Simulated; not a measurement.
The relaxed structure here is a generated cell of Ir: the first start was made by placing the elements on the sites of a structure type, and the end was not matched to a known phase here, so it may be hypothetical. Known forms of Ir include space group No. 225.

A relaxed structure of Ir. All values below come from r2SCAN (plane waves to 500 eV, PAW, scalar-relativistic).

```
CELL_PARAMETERS angstrom
      2.72724     0.00000     0.00000
     -1.36362     2.36186     0.00000
      0.00000     0.00000     4.42971
ATOMIC_POSITIONS crystal
  Ir 0.33333 0.66667 0.75000
  Ir 0.66667 0.33333 0.25000
```

### Question
Find the space group and the Wyckoff positions (tolerance 0.01 Å).

### Answer
Space group P6₃/mmc (No. 194); a = b = 2.727 Å, c = 4.430 Å, α = β = 90.00°, γ = 120.00°

```
atom  site  symmetry       x       y       z
----  ----  --------  ------  ------  ------
Ir      2d      -6m2  0.6667  0.3333  0.2500
```

This is the hcp (Mg type).

### Question
Give the shortest distances between elements (the closest pairs, up to four, under 3.6 Å).

### Answer
Ir–Ir 2.72 Å.

| Quantity | Result |
|---|---|
| Volume per atom | 14.27 Å³ |
| Density | 22.37 g/cm³ |
| Band gap | no gap (metallic) |
| Density of states at the Fermi level | about 1.1 states/eV/atom (0.05 eV Fermi–Dirac broadening, 20×20×11 k-mesh) |

No spin polarisation in the result.

The run could not lose the symmetry of its start, so the end can be a saddle point.

It was reached from a disturbed copy of a Im-3m (No. 229) cell (bcc (W type)), against which it lies -0.61 eV/atom.
